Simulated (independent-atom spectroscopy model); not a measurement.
Photoelectron survey of Ce₃Ni₂B₂N₃

Material: Ce₃Ni₂B₂N₃, density 7.676 g/cm³ (from a cell in the Crystallography Open Database). Peak areas are calculated for a homogeneous solid (computed cross sections, dipole angular factors, TPP-2M paths, tabulated binding energies of the elements, no chemical shifts). The TPP-2M gap parameter is set to 0, which shortens the paths if the solid is an insulator. Listed are full shells bound by more than 14 eV, with kinetic energy above 150 eV and area above 1 % of the strongest (a doublet is listed only if both partners pass the cuts on binding and kinetic energy, and then whole if its stronger partner passes 1 %); Auger lines and the 2s levels of N, O and F are left out, and shallow levels are bands in real solids.

Input settings:

```yaml
task: "xps"
elements: ["Ce", "Ni", "B", "N"]
counts: [3, 2, 2, 3]
density: 7.676   # g/cm^3
photon_energy: 1486.7   # eV
source_analyser_angle: 54.7   # deg
valence_electrons: 68
tpp_gap_parameter: 0.0   # eV
```

Conditions: photon energy 1486.7 eV, 54.7° between source and analyser.

```
binding energy (eV)  assignment  relative intensity
               17.0    Ce 5p3/2                 3.1
               19.8    Ce 5p1/2                 1.5
               37.8       Ce 5s                 1.6
               66.2    Ni 3p3/2                 6.1
               68.0    Ni 3p1/2                 3.2
              109.0       Ce 4d                43.3
              110.8       Ni 3s                 3.7
              188.0        B 1s                 1.9
              206.5    Ce 4p3/2                17.7
              223.2    Ce 4p1/2                 8.5
              291.0       Ce 4s                 6.9
              401.6        N 1s                 9.3
              852.7    Ni 2p3/2                32.9
              870.0    Ni 2p1/2                16.7
              883.8    Ce 3d5/2               100.0
              902.4    Ce 3d3/2                67.7
             1008.6       Ni 2s                10.0
             1187.0    Ce 3p3/2                27.2
             1274.0    Ce 3p1/2                10.0
```

Task: How do the shares of the listed intensity compare with the atomic fractions?

Result: Ce: 77.5 % of the intensity, 30.0 % of the atoms; Ni: 19.5 % of the intensity, 20.0 % of the atoms; N: 2.5 % of the intensity, 30.0 % of the atoms; B: 0.5 % of the intensity, 20.0 % of the atoms. Subshell cross sections and mean free paths differ from peak to peak.
